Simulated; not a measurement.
## KNbSe2, a database entry at a rescaled volume

```yaml
crystal:
  lattice:
    - [3.47325, 0.00000, 0.00000]
    - [-1.73662, 3.00792, 0.00000]
    - [0.00000, 0.00000, 17.00695]
  atoms:
    - { symbol: K, position: [0.00000, 0.00000, 0.00000] }
    - { symbol: K, position: [0.00000, 0.00000, 0.50000] }
    - { symbol: Se, position: [0.33330, 0.66670, 0.15200] }
    - { symbol: Se, position: [0.66660, 0.33330, 0.65200] }
    - { symbol: Se, position: [0.33330, 0.66670, 0.34800] }
    - { symbol: Se, position: [0.66670, 0.33340, 0.84800] }
    - { symbol: Nb, position: [0.00000, 0.00000, 0.25000] }
    - { symbol: Nb, position: [0.00000, 0.00000, 0.75000] }
```

Single point with r2SCAN, collinear spin. Cutoff 500 eV, PAW datasets, 8×8×2 Γ-centred k mesh, fermi-dirac filling (width 0.1 eV).

The state carries no moments; the state need not be the lowest.

(1) Metal or insulator? Give the gap.

(2) Is the cell too large or too small?

(3) Which orbitals make up the band edges?

(4) Give the Bader charges.

Origin: a database entry at a rescaled volume.

## Answers

(1) The gap is 0.83 eV, indirect or between spins (the least direct gap found is 1.42 eV).

(2) The pressure is 2.8 GPa (compression positive), so with the atoms held at these fractions the cell would first expand. The principal stresses -3.1, 5.7, 5.7 GPa differ, so its shape would change too.

(3) Within 0.7 eV of the edges, the states project mainly on Nb d (79 %) and Se p (14 %) below the gap and on Nb d (41 %), K s (23 %) and Se p (13 %) above it.

(4) Bader charges in e: K +0.75, Nb +1.35, Se -1.05. In the mean Nb gives up most and Se takes most.

The run behind this (8 atoms in its input) took 8.7 min of wall time on one thread (processor not recorded). The program was a development build.
